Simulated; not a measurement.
C:
```cif
data_C18
_chemical_formula_sum 'C18'
_space_group_name_H-M_alt 'R-3m :H'
_space_group_IT_number 166
_space_group_name_Hall '-R 3 2"'
_cell_length_a 2.50308
_cell_length_b 2.50308
_cell_length_c 18.63749
_cell_angle_alpha 90.000
_cell_angle_beta 90.000
_cell_angle_gamma 120.000
loop_
_atom_site_label
_atom_site_type_symbol
_atom_site_symmetry_multiplicity
_atom_site_Wyckoff_symbol
_atom_site_fract_x
_atom_site_fract_y
_atom_site_fract_z
_atom_site_occupancy
C1 C 6 c 0.00000 0.00000 0.26433 1
C2 C 6 c 0.00000 0.00000 0.18065 1
C3 C 6 c 0.00000 0.00000 0.04121 1
```
(The calculation used a cell of 6 atoms; values per cell refer to that cell.)

Relaxed with PBEsol.

Which orbitals make up the states near the band edges in PBEsol in a plane-wave PAW code?

Top 1 eV of the valence band: C 2p 99 %. Bottom 1 eV of the conduction band: C 2p 58 %, C 2s 29 %, outside the projected shells 13 %. Projections are on Löwdin-orthogonalised atomic valence shells; empty p or d shells of many metals are not among them.

Tabulate the density of states.

States/eV per cell of 6 atoms, in 0.25 eV bins, energy from the valence-band maximum.

```
E (eV)  total  C 2p  C 2s
------  -----  ----  ----
-7.85    1.65  1.43  0.21
-7.60    1.52  1.33  0.19
-7.35    1.71  1.50  0.20
-7.10    1.72  1.54  0.18
-6.85    1.81  1.62  0.18
-6.60    1.98  1.81  0.17
-6.35    1.96  1.79  0.16
-6.10    2.03  1.86  0.16
-5.85    2.08  1.92  0.15
-5.60    2.09  1.94  0.14
-5.35    2.27  2.13  0.13
-5.10    2.28  2.16  0.12
-4.85    2.38  2.27  0.11
-4.60    2.49  2.38  0.11
-4.35    2.36  2.26  0.09
-4.10    2.25  2.16  0.08
-3.85    2.44  2.36  0.08
-3.60    2.04  1.98  0.06
-3.35    1.82  1.77  0.05
-3.10    1.59  1.54  0.04
-2.85    1.26  1.23  0.03
-2.60    1.06  1.03  0.03
-2.35    0.91  0.88  0.02
-2.10    0.77  0.75  0.02
-1.85    0.65  0.64  0.01
-1.60    0.56  0.55  0.01
-1.35    0.46  0.45  0.01
-1.10    0.38  0.37  0.00
-0.85    0.29  0.29  0.00
-0.60    0.21  0.21  0.00
-0.35    0.13  0.13  0.00
-0.10    0.04  0.04  0.00
0.15     0.00  0.00  0.00
0.40     0.00  0.00  0.00
0.65     0.00  0.00  0.00
0.90     0.00  0.00  0.00
1.15     0.00  0.00  0.00
1.40     0.00  0.00  0.00
1.65     0.00  0.00  0.00
1.90     0.00  0.00  0.00
2.15     0.00  0.00  0.00
2.40     0.00  0.00  0.00
2.65     0.00  0.00  0.00
2.90     0.00  0.00  0.00
3.15     0.00  0.00  0.00
3.40     0.00  0.00  0.00
3.65     0.00  0.00  0.00
3.90     0.00  0.00  0.00
4.15     0.00  0.00  0.00
4.40     0.09  0.04  0.04
4.65     0.73  0.39  0.23
4.90     0.99  0.56  0.30
5.15     1.28  0.77  0.34
5.40     1.76  1.13  0.43
5.65     2.26  1.45  0.54
5.90     1.83  1.23  0.40
6.15     1.88  1.22  0.44
6.40     1.69  1.10  0.39
6.65     1.92  1.30  0.40
6.90     1.84  1.22  0.38
7.15     2.33  1.60  0.44
7.40     3.31  2.31  0.57
7.65     2.88  2.00  0.49
7.90     2.20  1.55  0.37
8.15     2.19  1.51  0.39
8.40     2.19  1.50  0.39
8.65     2.06  1.34  0.45
8.90     2.51  1.67  0.51
9.15     3.08  2.05  0.62
```

The start of the workflow was typed in or built on a structure type; the Crystallography Open Database files this formula in space group No. 166, but the cells were not matched. It is not the phase usual at ambient conditions (space group No. 194, 227). The PBEsol relaxation kept the symmetry of its start; of distortions, only those at the zone centre were tested.

Potentials: the earlier of the program's two PAW sets. The files were generated under PBE; for other functionals the program regenerates the frozen cores, and for LDA and PBEsol the local potential too.
